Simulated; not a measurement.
# Phonons of PaRh3 in the AuCu3-type structure

Level of theory: DFT, PBEsol, scalar-relativistic, collinear spin; plane waves to 420 eV with PAW datasets, Gaussian smearing of 0.15 eV. The datasets are the program's generated set soft_2.

```
Pa Rh
1.0
     3.99859    0.00000    0.00000
     0.00000    3.99859    0.00000
     0.00000    0.00000    3.99859
Pa Rh
1 3
Direct
  0.00000 0.00000 0.00000
  0.00000 0.50000 0.50000
  0.50000 0.50000 0.00000
  0.50000 0.00000 0.50000
```

The start was a prototype's sites filled with these elements; the Crystallography Open Database holds the compound in this structure.

Moments typed, the run going on from the state of an earlier one (μB, in the order of the atoms): 0.05, 0.0, 0.0, 0.0.

The moments died out.

Force constants come from finite displacements in a 2×2×2 supercell (the unit cell's 8×8×8 k-mesh, folded to it); the long-range dipole term is not included. Points in reciprocal vectors of this cell: Γ = (0.000, 0.000, 0.000), X = (0.000, 0.500, 0.000), M = (0.500, 0.500, 0.000), R = (0.500, 0.500, 0.500).

Task: Is the structure dynamically stable along this path, and where does the spectrum end?

Result: Yes: no branch is imaginary beyond numerical noise. The highest frequency is 222 cm⁻¹, at R. Points that don't fit the supercell are interpolated.

Frequencies at the named points (cm⁻¹, imaginary ones negative):
| point | ω (cm⁻¹) |
| --- | --- |
| Γ | 0 0 0 126 126 126 174 174 174 204 204 204 |
| X | 87 87 113 113 143 151 151 155 168 172 186 186 |
| M | 108 110 110 124 130 136 136 169 172 172 189 202 |
| R | 87 87 87 126 126 141 141 141 189 189 189 222 |

Task: What does the harmonic approximation give for the vibrational free energy, entropy and heat capacity?

Result: Zero-point energy 26.7 meV/atom.
| T (K) | F_vib (meV/atom) | S (J/K per mole of atoms) | C_V (J/K per mole of atoms) |
| --- | --- | --- | --- |
| 100 | 22.4 | 12.0 | 17.6 |
| 200 | 2.1 | 26.3 | 22.7 |
| 300 | -30.3 | 35.7 | 23.9 |
| 400 | -71.1 | 42.7 | 24.4 |
| 500 | -118.3 | 48.2 | 24.6 |
| 600 | -170.6 | 52.6 | 24.7 |
| 700 | -227.2 | 56.5 | 24.7 |
| 800 | -287.5 | 59.8 | 24.8 |
| 900 | -351.0 | 62.7 | 24.8 |
| 1000 | -417.3 | 65.3 | 24.8 |

The highest mode, 222 cm⁻¹, is worth 320 K. At 300 K the heat capacity has reached 96 % of the classical limit 3R = 24.9 J/K per mole of atoms: a mode at k_BT already holds 92 % of its classical share, and one at 1.5 k_BT 83 %.

The crystal is a metal or nearly so; low and unstable modes depend on mesh and smearing.

Cost: 6.3 min on 4 threads of Arm Neoverse V1 (shared host), peak memory 6.1 GiB.

Scalar-relativistic only: spin–orbit splittings of the heavy atoms' levels are missing.
